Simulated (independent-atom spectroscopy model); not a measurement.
# TbSiCu: electron backscattering and penetration

Material: TbSiCu, density 7.448 g/cm³ (from a DFT-relaxed cell). Monte Carlo simulation with 6000 electron tracks, free-atom Dirac elastic cross sections and the Joy-Luo stopping power; no straggling, secondaries or channelling.

Beam tilt 60° from the normal.

```csv
beam (keV),backscatter coefficient,mean exit energy / beam energy,depth holding 99 % of tracks (nm),median deposition depth (nm),radius holding 90 % of exits (nm)
5,0.54,0.78,130,32,77
7,0.55,0.78,220,54,130
15,0.56,0.80,730,190,410
```

Run: 0.74 s of CPU time on 1 thread of Intel(R) Xeon(R) Processor @ 2.60GHz (shared host), peak memory 0.87 GiB.
